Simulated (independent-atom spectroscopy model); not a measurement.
X-ray reflectivity of Nb / Si

Calculated: specular X-ray reflectivity by Parratt recursion with Névot-Croce roughness and Henke factors; no beam divergence or background; θ is the grazing angle of incidence, not 2θ. Photon energy 17479.3 eV; layers from the top.

```
layer  density (g/cm³)  thickness (nm)  roughness of its top (nm)
   Nb             8.14            15.7                       0.42
   Si             2.33       substrate                       0.49
```

(θ (°), log₁₀ R): (0.080, -0.01), (0.110, -0.01), (0.140, -0.03), (0.170, -0.11), (0.200, -0.79), (0.230, -1.51), (0.260, -1.26), (0.290, -1.90), (0.320, -2.77), (0.350, -2.05), (0.380, -2.17), (0.410, -2.97), (0.440, -3.19), (0.470, -2.66), (0.500, -2.79), (0.530, -3.53), (0.560, -3.76), (0.590, -3.21), (0.620, -3.28), (0.650, -3.89), (0.680, -4.37), (0.710, -3.72), (0.740, -3.71), (0.770, -4.18), (0.800, -4.93), (0.830, -4.24), (0.860, -4.12), (0.890, -4.47), (0.920, -5.29), (0.950, -4.77), (0.980, -4.54), (1.010, -4.77), (1.040, -5.48), (1.070, -5.33), (1.100, -4.99), (1.130, -5.10), (1.160, -5.66), (1.190, -5.89), (1.220, -5.46), (1.250, -5.47), (1.280, -5.88), (1.310, -6.36), (1.340, -5.96), (1.370, -5.87), (1.400, -6.15), (1.430, -6.70), (1.460, -6.49), (1.490, -6.30), (1.520, -6.48), (1.550, -6.97), (1.580, -7.02), (1.610, -6.78), (1.640, -6.86), (1.670, -7.25), (1.700, -7.51), (1.730, -7.28), (1.760, -7.28), (1.790, -7.57), (1.820, -7.93), (1.850, -7.80)

The reflectivity stays below one half from 0.2° on. Away from its ends the grid shows 14 minima deeper than 0.02 in log₁₀ R, and log₁₀ R is -7.8 at 1.85°.
